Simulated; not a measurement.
**YSn3: stiffness from a series of strains**

```
CELL_PARAMETERS angstrom
4.66600 0.00000 0.00000
0.00000 4.66600 0.00000
0.00000 0.00000 4.66600
ATOMIC_POSITIONS crystal
Y 0.00000 0.00000 0.00000
Sn 0.00000 0.50000 0.50000
Sn 0.50000 0.00000 0.50000
Sn 0.50000 0.50000 0.00000
```

Atom numbers follow the list: Y1, Sn2, Sn3, Sn4.

The cell is COD entry 4343790, as deposited and not checked against the literature; nothing was relaxed.

Spin polarisation is left out, and whether a magnetic state lies lower isn't shown here.

Spin–orbit coupling is left out, though it moves levels of the heavy atoms by tenths of an eV or more.

Theory: DFT, PBEsol, all-electron LAPW, scalar-relativistic.

Settings: a Γ-centred 8×8×8 k mesh, Fermi–Dirac smearing of 0.05 eV, basis error target 1 meV/atom, no spin polarisation.

The strain is applied along the Cartesian axes of the cell as listed (the other components stay zero). Fractional coordinates are held (clamped ions).

σ is the change of stress from the unstrained cell, whose pressure is -0.83 GPa (positive in compression); in σ tension is positive, so slopes are stress–strain coefficients at that pressure. In a metal the k mesh adds noise.

Only quantities that a quadratic follows smoothly over the whole series are listed; rougher ones are left out.

```
    εzz  σzz (GPa)  σxx (GPa)
-0.0200      -1.42      -1.22
-0.0100      -0.65      -0.61
 0.0000       0.00       0.00
 0.0200       1.26       1.10
```

(1) Fit the series and read off the stiffness at zero strain.

(2) One run, at εzz = 0.0100, is withheld. Predict its row.

## Answers

(1) Least-squares fits y = p0 + p1 x + p2 x² to the rows give σzz (GPa): p1 = 66.7, p2 = -240; σxx (GPa): p1 = 58.1, p2 = -140. So C11 = 67 GPa and C12 = 58 GPa, which gives B = (C11 + 2 C12)/3 = 61 GPa.

(2) The fits give 0.66, 0.56; the run gave 0.62, 0.58.

Run times: 5 timed runs behind this (inputs of 4 atoms) took 30 s to 1.8 min of wall time each (median 1.8 min), on one thread of Arm Neoverse V1 or Intel Xeon 6975P-C (Granite Rapids). Launch command: `dft run input.yaml --threads 1 --pin off --max-ram 4096MiB --backend cpu --events-out ev --progress --plain --runs-dir out`. The hosts were shared, so the times are rough. The program was a development build.
